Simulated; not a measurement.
**InIr$_{3}$N: computed property card**

InIr3N:
```cif
data_InIr3N
_chemical_formula_sum 'In1 Ir3 N1'
_space_group_name_H-M_alt 'Pm-3m'
_space_group_IT_number 221
_space_group_name_Hall '-P 4 2 3'
_cell_length_a 4.16067
_cell_length_b 4.16067
_cell_length_c 4.16067
_cell_angle_alpha 90.000
_cell_angle_beta 90.000
_cell_angle_gamma 90.000
loop_
_atom_site_label
_atom_site_type_symbol
_atom_site_symmetry_multiplicity
_atom_site_Wyckoff_symbol
_atom_site_fract_x
_atom_site_fract_y
_atom_site_fract_z
_atom_site_occupancy
In1 In 1 a 0.00000 0.00000 0.00000 1
Ir1 Ir 3 c 0.00000 0.50000 0.50000 1
N1 N 1 b 0.50000 0.50000 0.50000 1
```

Space group Pm-3m (No. 221), anti-perovskite; conventional cell a = b = c = 4.1607 Å, α = β = γ = 90.00°.

Method: plane-wave PAW PBE. Geometry: relaxed at this level of theory. Other levels are named where they apply.

Cell and energy:

```json
{
  "volume_per_atom": "14.41 Å³",
  "density": "16.26 g/cm³",
  "Formation energy from the elements (no fitted shifts)": "0.57 eV/atom"
}
```

Electronic structure:

```json
{
  "electronic_character": "metallic (no gap)",
  "Density of states at the Fermi level": "0.96 states/eV per atom (mean over ±0.08 eV)",
  "Gap with spin–orbit coupling": "none (metallic)"
}
```

Magnetism:

```json
{
  "magnetic_order": "non-magnetic (starting moments vanished)"
}
```

Mechanics:

```json
{
 "Bulk modulus (Birch–Murnaghan fit)": "237 GPa",
 "Pressure derivative B′": "5.0"
}
```

The start of the workflow was typed in or built on a structure type; neither database checked (COD, Materials Project) lists it. Whether it is the stable phase at ambient conditions was not checked. The PBE relaxation kept the symmetry of its start; whether a distortion lowers the energy is not shown. The workflow began spin-polarised and lost its moments. The volume moved by 16 % from the start of the relaxation. Its formation energy is positive at this level, so the cell may be metastable or incomplete. The references are the lowest solids computed at this level, not always the standard phases (solids in place of the gases). Spin–orbit coupling is left out wherever it is not named.

Potentials: the later of the program's two PAW sets.
